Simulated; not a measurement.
Cr$_{2}$O$_{3}$:
```
CELL_PARAMETERS angstrom
      2.47203     1.42723     4.54719
     -2.47203     1.42723     4.54719
      0.00000    -2.85446     4.54719
ATOMIC_POSITIONS crystal
  Cr 0.65313 0.65313 0.65313
  Cr 0.34687 0.34687 0.34687
  Cr 0.84687 0.84687 0.84687
  Cr 0.15313 0.15313 0.15313
  O  0.05744 0.75000 0.44256
  O  0.94256 0.25000 0.55744
  O  0.75000 0.44256 0.05744
  O  0.25000 0.55744 0.94256
  O  0.44256 0.05744 0.75000
  O  0.55744 0.94256 0.25000
```
The run started spin-polarised and ended antiferromagnetic, with the Cr moments alternating along the threefold axis.

Relaxed with r²SCAN. Independent-particle spectrum: no excitons, no local fields, no scissors shift; 6×6×6 k-mesh; 0.1 eV broadening; ε₁ of the summed bands alone.

Task: Tabulate the dielectric function from r²SCAN in a plane-wave PAW code.

Result: 

| E (eV) | ε₁ xx | ε₂ xx | ε₁ zz | ε₂ zz |
|---|---|---|---|---|
| 0.0 | 6.14 | 0.00 | 6.42 | 0.00 |
| 0.5 | 6.20 | 0.00 | 6.48 | 0.00 |
| 1.0 | 6.36 | 0.00 | 6.67 | 0.00 |
| 1.5 | 6.69 | 0.00 | 7.05 | 0.00 |
| 2.0 | 7.31 | 0.00 | 7.78 | 0.00 |
| 2.5 | 8.93 | 0.01 | 9.72 | 0.02 |
| 3.0 | 9.82 | 5.23 | 11.06 | 7.25 |
| 3.5 | 6.91 | 6.94 | 5.95 | 7.07 |
| 4.0 | 4.82 | 4.30 | 5.20 | 5.67 |
| 4.5 | 4.26 | 3.58 | 3.98 | 3.85 |
| 5.0 | 7.44 | 3.97 | 6.37 | 6.10 |
| 5.5 | 6.73 | 6.41 | 4.71 | 5.37 |
| 6.0 | 2.66 | 8.50 | 2.12 | 7.35 |
| 6.5 | 1.84 | 6.16 | 0.98 | 5.28 |
| 7.0 | 2.78 | 5.47 | 1.60 | 4.97 |
| 7.5 | 0.84 | 6.69 | 2.45 | 5.65 |
| 8.0 | -0.41 | 5.79 | -0.37 | 6.43 |
| 8.5 | -1.33 | 5.16 | -1.18 | 4.23 |
| 9.0 | -1.25 | 3.71 | -0.91 | 3.43 |
| 9.5 | -1.46 | 2.98 | -0.60 | 2.80 |
| 10.0 | -1.24 | 2.08 | -0.83 | 2.69 |
| 10.5 | -0.89 | 1.64 | -1.04 | 1.87 |
| 11.0 | -0.39 | 1.16 | -0.44 | 1.32 |
| 11.5 | 0.00 | 1.00 | -0.12 | 1.00 |
| 12.0 | 0.43 | 0.92 | 0.33 | 0.96 |

Task: From ε at 3.2 eV (xx: 8.20 + 4.99i), find n, k, the normal reflectivity and the absorption coefficient.

Result: n = 2.98, k = 0.836, R = 28 %, α = 2kE/ħc = 270000 cm⁻¹.

With all bands, ε∞ without local fields is 6.49 (xx = yy), 6.76 (zz).

Space group R-3c (corundum). The r²SCAN relaxation kept the symmetry of its start, as lowered by the spin order. Magnetic state: antiferromagnetic, chosen from 5 collinear starts compared on coarse meshes (ties went to the first, and starts can fall back to one state), not a proven ground state. Textbook magnetic order: antiferromagnetic. Other orbital occupations within this spin state were not tried. No Hubbard U is applied.

Potentials: the later of the program's two PAW sets.
